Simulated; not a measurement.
CdHg₄C₆S₆Br₄N₆: field gradients at two levels of theory

Cell: a structure deposited in the COD whose atoms were relaxed with PBE, the cell held.

Space group Fmm2 (No. 42); a = 18.4636, b = 22.3222, c = 6.3678 Å.

```csv
site,Wyckoff,site symmetry,x,y,z
Cd,4a,mm2,0.5000,0.5000,0.0340
Hg,16e,1,0.6528,0.6905,0.5029
C6,16e,1,0.6270,0.5724,0.7298
C10,8c,m..,0.5000,0.6183,0.3681
S12,16e,1,0.6862,0.5853,0.5385
S16,8c,m..,0.5000,0.6856,0.4764
Br,16e,1,0.6575,0.8039,0.5247
N22,8c,m..,0.5000,0.4297,0.2939
N24,16e,1,0.5865,0.5622,0.8665
```

One atom of each set is listed; the run and its k-mesh use a cell of 27 atoms with edges of 11.61, 9.77, 14.48 Å.

First run. Level of theory: DFT, PBE, plane waves and PAW, scalar-relativistic, 420 eV cutoff, Γ-centred 5×5×5 k-points, Fermi–Dirac smearing 0.02 eV.

```
site  V_zz (10²¹ V/m²)     η
  Cd              6.51  0.85
  Hg             -35.4  0.46
  C6             -2.35  0.08
 C10             -2.56  0.01
 S12             -22.0  0.74
 S16             19.67  0.87
  Br              35.9  0.56
 N22             -3.93  0.51
 N24             -4.83  0.54
```

Second run. The same atoms and settings, except that the functional is r2SCAN and the cutoff is 500 eV.

Task: What does the second run give?

Result: 

| site | V_zz | η | change of V_zz |
| --- | --- | --- | --- |
| Cd | 6.80 | 0.86 | +0.29 |
| Hg | -41.3 | 0.43 | -5.90 |
| C6 | -2.67 | 0.11 | -0.32 |
| C10 | -2.90 | 0.03 | -0.34 |
| S12 | -21.9 | 0.79 | +0.17 |
| S16 | 20.2 | 0.78 | +0.53 |
| Br | 34.8 | 0.52 | -1.17 |
| N22 | -4.09 | 0.50 | -0.16 |
| N24 | -4.94 | 0.54 | -0.11 |

The largest change of V_zz is on Hg, from -35.4 to -41.3. In per cent, |V_zz| changes by +4 on Cd, +17 on Hg, +13 on C, -1 to +3 on S, -3 on Br, +2 to +4 on N (all sites that start above 0.5).

Spin–orbit coupling is left out, which by the program's warning shifts gradients at and beside heavy atoms such as Hg by some per cent, and by up to a factor of two. The database positions were far from equilibrium, so the relaxed structure may not be the compound's real one.
For the second run: The largest force is 0.9 eV/Å, so the atoms aren't at the calculated equilibrium and relaxing them would move these values.

Cost: of two timed runs behind this (inputs of 27 atoms), the shorter needed 7.1 min of wall time and the longer 19 min, on 2 threads of Intel Xeon Platinum 8259CL (Skylake/Cascade Lake). Launch command: `dft run input.yaml --threads 2 --pin off --max-ram 5120MiB --backend cpu --events-out ev --progress --plain --runs-dir out`. The hosts were shared, and the program was a development build.
